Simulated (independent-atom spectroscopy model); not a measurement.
Photoelectron survey of RbMnBr₃

Material: RbMnBr₃, density 4.017 g/cm³ (from a cell in the Crystallography Open Database). Simulated without chemical shifts from Dirac-Slater cross sections, dipole angular factors and TPP-2M paths; analyser transmission is flat. The TPP-2M gap parameter is set to 0, which shortens the paths if the solid is an insulator. Listed are full shells bound by more than 14 eV, with kinetic energy above 150 eV and area above 1 % of the strongest (a doublet is listed only if both partners pass the cuts on binding and kinetic energy, and then whole if its stronger partner passes 1 %); Auger lines and the 2s levels of N, O and F are left out, and shallow levels are bands in real solids.

Conditions: photon energy 1486.7 eV, 54.7° between source and analyser.

| binding energy (eV) | assignment | relative intensity |
| --- | --- | --- |
| 15.3 | Rb 4p3/2 | 4.5 |
| 16.3 | Rb 4p1/2 | 2.4 |
| 27.0 | Br 4s | 6.1 |
| 30.5 | Rb 4s | 2.8 |
| 47.2 | Mn 3p | 15.3 |
| 69.0 | Br 3d5/2 | 53.8 |
| 70.0 | Br 3d3/2 | 36.9 |
| 82.3 | Mn 3s | 7.2 |
| 112.0 | Rb 3d5/2 | 26.1 |
| 113.0 | Rb 3d3/2 | 17.9 |
| 182.0 | Br 3p3/2 | 100.0 |
| 189.0 | Br 3p1/2 | 51.6 |
| 239.1 | Rb 3p3/2 | 39.1 |
| 248.7 | Rb 3p1/2 | 20.1 |
| 257.0 | Br 3s | 44.7 |
| 326.7 | Rb 3s | 16.5 |
| 638.7 | Mn 2p3/2 | 64.3 |
| 649.9 | Mn 2p1/2 | 33.0 |
| 769.1 | Mn 2s | 27.2 |

Q: How do the shares of the listed intensity compare with the atomic fractions?

A: Br: 51.5 % of the intensity, 60.0 % of the atoms; Mn: 25.8 % of the intensity, 20.0 % of the atoms; Rb: 22.7 % of the intensity, 20.0 % of the atoms. Subshell cross sections and mean free paths differ from peak to peak.
